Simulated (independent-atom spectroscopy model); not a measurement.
## Angle-resolved photoemission from 0.67 nm Be on MgO

Simulated: angle-resolved photoelectron peak ratio of a uniform film on a substrate, with effective attenuation lengths from TPP-2M inelastic mean free paths (nominal band gaps) corrected for elastic scattering by the single-scattering albedo, Dirac-Hartree-Slater cross sections, magic-angle geometry in the dipole approximation. Angles are from the surface normal. Film Be (1.77 g/cm³) on MgO (3.58 g/cm³), photon energy 1486.7 eV, peaks Be 1s (film) and Mg 1s (substrate).

Attenuation lengths: 3.09 nm for the film peak in the film, 0.625 nm for the substrate peak in the film and 0.545 nm in the substrate.

The ratio is R = R∞·[1 − exp(−d/(L_f cos θ))]/exp(−d/(L_s cos θ)), with L_f and L_s the first two lengths and R∞ = 0.2118 the ratio of the bulk signals, which holds the third.

```csv
emission angle (°),film/substrate ratio
0,0.121
10,0.124
20,0.137
30,0.162
40,0.212
45,0.255
50,0.322
55,0.432
```
